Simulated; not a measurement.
The cell whose phonons are given is a generated cell of Ir: the first start was made by placing the elements on the sites of a structure type, and the end was not matched to a known phase here, so it may be hypothetical. Known forms of Ir include space group No. 225.

Phonons of a relaxed structure of Ir by density-functional perturbation theory (low response-accuracy setting, no LO–TO term) at Γ and zone-boundary points with q components 0 or ½ of the primitive reciprocal vectors. Level of theory: PBEsol (plane waves to 420 eV, PAW, scalar-relativistic). Γ-centred k-mesh 10×10×10, Fermi–Dirac smearing 0.05 eV. The values are rounded to 5 cm⁻¹; in metals and narrow-gap cells they move by 10 % and more with mesh and smearing.

```yaml
crystal:
  lattice:
    - [-2.40171, 3.50827, 2.59841]
    - [2.40171, -3.50827, 2.59841]
    - [2.40171, 3.50827, -2.59841]
  atoms:
    - { symbol: Ir, position: [0.75000, 0.75000, 0.00000] }
    - { symbol: Ir, position: [0.25000, 0.25000, 0.00000] }
    - { symbol: Ir, position: [0.17382, 0.41056, 0.58438] }
    - { symbol: Ir, position: [0.67382, 0.08944, 0.76325] }
    - { symbol: Ir, position: [0.32618, 0.91056, 0.23675] }
    - { symbol: Ir, position: [0.82618, 0.58944, 0.41562] }
```

Space group Ibam (No. 72).

### Question
Are there soft modes? Where, and how strong?

### Answer
One weak imaginary mode at Γ (55i cm⁻¹); so soft a mode may depend on the k-mesh and smearing, and no lower structure confirms it here.

### Question
Give the phonon wavenumbers.

### Answer
```tsv
q	wavenumbers (cm⁻¹; i marks imaginary)
Γ	55i, 0 (×3), 105 (×2), 115, 150, 160, 165, 170, 185, 200 (×2), 205, 210, 230, 245
S (½, 0, 0)	70 (×2), 95 (×2), 100 (×2), 145 (×2), 165 (×2), 170 (×2), 195 (×2), 210 (×2), 230 (×2)
R (0, ½, 0)	65 (×2), 90 (×2), 135 (×2), 150 (×2), 170 (×2), 175 (×2), 185 (×2), 215 (×2), 225 (×2)
T (½, ½, 0)	70 (×2), 80, 105, 115, 120, 135 (×2), 160, 170 (×2), 180, 190, 195, 200, 210, 230, 235
```

The run was not spin-polarised.
